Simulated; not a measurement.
Input file for the program:

Input:
```yaml
crystal:
  lattice:
    - [4.399572087, 0.0, 0.0]
    - [0.0, 4.3714879497, 0.0]
    - [0.0, 0.0, 12.5374377591]
  atoms:
    - { symbol: Ge, position: [0.25, 0.0, 0.3370974875] }
    - { symbol: Ge, position: [0.25, 0.5, 0.4459677049] }
    - { symbol: Ge, position: [0.75, 0.5, 0.5540322951] }
    - { symbol: Ge, position: [0.75, 0.0, 0.6629025125] }
    - { symbol: Sn, position: [0.25, 0.0, 0.7867768174] }
    - { symbol: Sn, position: [0.25, 0.5, 0.9300107004] }
    - { symbol: Sn, position: [0.75, 0.5, 0.0699892996] }
    - { symbol: Sn, position: [0.75, 0.0, 0.2132231826] }
kpoints:
  mp_grid: { grid: [9, 9, 4] }
  band_path:
    path:
      - [[0.0, 0.0, 0.0], [0.5, 0.0, 0.0], [0.5, 0.5, 0.0], [0.0, 0.5, 0.0], [0.0, 0.0, 0.0], [0.0, 0.0, 0.5], [0.5, 0.0, 0.5], [0.5, 0.5, 0.5], [0.0, 0.5, 0.5], [0.0, 0.0, 0.5]]  # Γ-X-S-Y-Γ-Z-U-R-T-Z
      - [[0.5, 0.0, 0.0], [0.5, 0.0, 0.5]]  # X-U
      - [[0.0, 0.5, 0.0], [0.0, 0.5, 0.5]]  # Y-T
      - [[0.5, 0.5, 0.0], [0.5, 0.5, 0.5]]  # S-R
    npoints: 9
basis: { xc_grid: 2 }
hamiltonian:
  xc: pbe
  pseudopotentials: { kind: paw }
scf:
  n_extra_bands: 16
  convergence: { dr2_threshold: 0.0000000001 }
  occupations: { method: gaussian, width: 0.05 }
checkpoint: { write: metal.run }
output:
  forces: true
  stress: true
  eigenvalues: true
  cutoff_correction: 700 eV
  dos:
    e_range: [-15.0, 12.0]
    de: 0.05
    nscf_kmesh: { grid: [14, 14, 5] }
    projected: { site_lists: { cell: [Ge, Sn] } }
```

Output (shortened):

```
Pseudopotential: Ge, paw, valence charge 14
Pseudopotential: Sn, paw, valence charge 14
Functional definition: PBE
Crystal: 8 atoms, lattice volume = 241.128 Å³
Basis set: ecut = 420 eV, 4753 PW (Γ), exchange–correlation on 60×60×180 points (8 copies of the dense FFT grid, shifted against one another)
Bands: 72, of which v1, the nominal top of the filled ones, is band 56 counted from 1 (55 counted from 0)
Symmetry: 8 space group operations
Space group: Pmma (ITA 51), of the structure as read, at distance tolerance 6.2e-5 Å
k-points: 75 of 324
SCF iter   1: F=—  HF=-41276.248758 eV  |F-HF|=—  |Δ(HF+E_count)|=         —  Δρ=1.43e-3  dr2=3.91e-2  ethr=1.77e-3  ⟨swp⟩=6.1  Hψ=20925  notcnv=0  defer=113
preconditioner: auto → LDOS
SCF iter   2: F=—  HF=-41276.242107 eV  |F-HF|=—  |Δ(HF+E_count)|=   6.65e-3  Δρ=8.93e-4  dr2=1.05e-2  ethr=3.49e-5  ⟨swp⟩=2.7  Hψ=8527  notcnv=0  defer=643
SCF iter   3: F=—  HF=-41276.240494 eV  |F-HF|=—  |Δ(HF+E_count)|=   1.61e-3  Δρ=1.72e-4  dr2=2.72e-4  ethr=9.37e-6  ⟨swp⟩=3.0  Hψ=7328  notcnv=0  defer=643
SCF iter   4: F=—  HF=-41276.240468 eV  |F-HF|=—  |Δ(HF+E_count)|=   2.59e-5  Δρ=6.88e-5  dr2=2.06e-5  ethr=2.43e-7  ⟨swp⟩=2.0  Hψ=7361  notcnv=0  defer=643
SCF iter   5: F=—  HF=-41276.240465 eV  |F-HF|=—  |Δ(HF+E_count)|=   3.26e-6  Δρ=1.29e-5  dr2=4.85e-7  ethr=1.84e-8  ⟨swp⟩=2.0  Hψ=7666  notcnv=0  defer=643
SCF iter   6: F=—  HF=-41276.240453 eV  |F-HF|=—  |Δ(HF+E_count)|=   1.17e-5  Δρ=3.01e-6  dr2=2.69e-8  ethr=4.33e-10  ⟨swp⟩=2.0  Hψ=9023  notcnv=0  defer=632
SCF iter   7: F=—  HF=-41276.240453 eV  |F-HF|=—  |Δ(HF+E_count)|=   4.84e-8  Δρ=9.90e-7  dr2=3.44e-9  ethr=2.40e-11  ⟨swp⟩=2.0  Hψ=8862  notcnv=0  defer=632
SCF iter   8: F=—  HF=-41276.240453 eV  |F-HF|=—  |Δ(HF+E_count)|=  7.93e-10  Δρ=2.21e-7  dr2=1.17e-10  ethr=3.07e-12  ⟨swp⟩=2.0  Hψ=8859  notcnv=0  defer=632
SCF iter   9: F=-41276.240453 eV  HF=-41276.240453 eV  |F-HF|=0.00e0  |Δ(HF+E_count)|=  9.46e-11  Δρ=8.49e-8  dr2=1.17e-11  ethr=1.00e-12  ⟨swp⟩=11.5  Hψ=24757  notcnv=0
SCF 1 converged in 9 iterations: F = -41276.240453 eV  dr2 = 1.17e-11
NSCF: frozen V_eff on 112 k-points
NSCF: frozen V_eff on 192 k-points
SCF converged after 9 iterations
Free energy (F): -41276.240453 eV
Harris-Foulkes:  -41276.240453 eV  (|F-HF|=0.00e0)
Internal energy: -41276.238705 eV  (E = F + TS)
E sigma→0 (E₀):  -41276.239579 eV
Entropy (-TS):   -0.001748 eV (-0.218 meV/atom)
Estimated correction to a cutoff of 700 eV: -0.008775 eV
Fermi energy:    7.324236 eV
--- Per-component energies (eV) ---
  E_band       = -1172.929509
  E_kinetic    = 1188.446461
  E_local      = -15395.113196  (includes V_loc(G=0)·N_el)
  E_nonlocal   = 1541.351964
  E_hartree    = 7402.174098
  E_xc         = -1827.444852
  E_vxc        = -636.281010  (∫ρ·V_xc dr)
  E_paw        = -24626.916089  (= ΣΔE_a)
  E_vpaw       = -2675.682708  (= ΣTr[D̂ρ^β])
  E_aug_tail   = 0.001122  (compensation charges beyond the density's cutoff)
  E_ewald      = -9558.738212
  E_smearing   = -0.001748  (= −TS)
  E_closure    = 0.000000  (closes the sum)
  Σ components = -41276.240453   (vs F -41276.240453, Δ=0.00e0)
  [band-id]    e_kinetic+e_local+e_nonlocal+2·e_hartree+e_vxc+e_vpaw+e_augmentation_tail = -1172.929171   (vs E_band -1172.929509, Δ=3.38e-4)
--- Forces (eV/Å), atoms counted from 1 ---
  atom   1  Ge     0.00000000     0.00000000    -0.00036900
  atom   2  Ge     0.00000000     0.00000000     0.00016912
  atom   3  Ge     0.00000000     0.00000000    -0.00016912
  atom   4  Ge     0.00000000     0.00000000     0.00036900
  atom   5  Sn     0.00000000     0.00000000    -0.00106873
  atom   6  Sn     0.00000000     0.00000000     0.00032155
  atom   7  Sn     0.00000000     0.00000000    -0.00032155
  atom   8  Sn     0.00000000     0.00000000     0.00106873
  max |Σ_I F_I| component: 0.00e0 eV/Å
--- Stress (GPa, compression-positive) ---
       -0.001445       0.000000       0.000000
        0.000000      -0.001134       0.000000
        0.000000       0.000000       0.001272
  P = ⅓ Tr σ = -0.0004 GPa (-0.004 kbar)
--- Band table (eV; the first three rows and the last of 75) ---
  k-point 0: bands = ["-17.4134", "-17.4019", "-17.3928", "-17.3796", "-17.3705", "-17.3649", "-17.3166", "-17.3137", "-17.2962", "-17.2623", "-17.2474", "-17.2370", "-17.2244", "-17.2229", "-17.2155", "-17.2129", "-17.2032", "-17.2029", "-17.1933", …
  k-point 1: bands = ["-17.4134", "-17.4019", "-17.3928", "-17.3796", "-17.3705", "-17.3649", "-17.3166", "-17.3137", "-17.2962", "-17.2623", "-17.2474", "-17.2370", "-17.2244", "-17.2229", "-17.2155", "-17.2129", "-17.2032", "-17.2029", "-17.1933", …
  k-point 2: bands = ["-17.4134", "-17.4019", "-17.3928", "-17.3796", "-17.3705", "-17.3649", "-17.3166", "-17.3137", "-17.2962", "-17.2623", "-17.2474", "-17.2370", "-17.2244", "-17.2229", "-17.2155", "-17.2129", "-17.2032", "-17.2029", "-17.1933", …
  k-point 74: bands = ["-17.4337", "-17.4310", "-17.4001", "-17.3990", "-17.3601", "-17.3531", "-17.3255", "-17.3147", "-17.2803", "-17.2680", "-17.2377", "-17.2366", "-17.2323", "-17.2320", "-17.2188", "-17.2170", "-17.1834", "-17.1828", "-17.1711", …
```

Cost: around 5 core-minutes (rough) on shared cores.

The start of the workflow was typed in or built on a structure type; neither database checked (COD, Materials Project) lists it. Whether it is the stable phase at ambient conditions was not checked. The PBE relaxation kept the symmetry of its start; its stability against distortions is not shown here. Scalar-relativistic: spin–orbit coupling is off unless named, which matters more the heavier the elements.

Potentials: the later of the program's two PAW sets.

The program is a plane-wave DFT code.
